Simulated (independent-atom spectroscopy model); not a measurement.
## X-ray fluorescence of CeSi₂Ir₂

Material: CeSi₂Ir₂, density 11.347 g/cm³ (from a cell in the Crystallography Open Database). Simulated primary fluorescence of a thick homogeneous sample (Sherman equation, xraylib cascade cross sections); no secondary enhancement or detector response. Only a fixed set of main lines is modelled (Kα, Kβ; from Sc Lℓ, Lη, Lα, Lβ1-4,6,15, Lγ1-3; from Gd Mα and Mβ, which are rough), and Siegbahn partners within 80 eV are merged at their weighted mean. Lines under 1 keV or 0.3 % are left out.

Conditions: 17.479 keV photons, incidence 45°, take-off 45° from the surface.

```csv
energy (keV),assignment,relative intensity,depth (μm)
1.979,"Ir Mα1,2",2.1,0.37
2.052,Ir Mβ,0.87,0.36
4.838,"Ce Lα1,2",2.3,1.0
5.263,Ce Lβ1,1.6,1.2
5.276,Ce Lβ4,0.34,1.2
5.363,Ce Lβ3,0.54,1.2
5.613,"Ce Lβ2,15",0.51,1.4
8.041,Ir Lℓ,3.8,2.1
9.167,"Ir Lα1,2",100.0,2.6
9.650,Ir Lη,1.7,2.9
10.510,Ir Lβ4,9.2,3.3
10.525,Ir Lβ6,1.5,3.3
10.708,Ir Lβ1,74.4,3.4
10.868,Ir Lβ3,11.6,3.4
10.919,"Ir Lβ2,15",24.0,3.5
12.513,Ir Lγ1,12.6,3.0
12.841,Ir Lγ2,1.9,2.6
12.924,Ir Lγ3,2.4,2.7
```

The depth is the 1/e sampling depth of each line in this geometry.

Q: How do the shares of the listed intensity compare with the atomic fractions?

A: Ir: 97.9 % of the intensity, 40.0 % of the atoms; Ce: 2.1 % of the intensity, 20.0 % of the atoms. Excitation, fluorescence yield and absorption in the matrix differ from line to line. No peak is listed for Si (not excited, outside the range or under the cut).
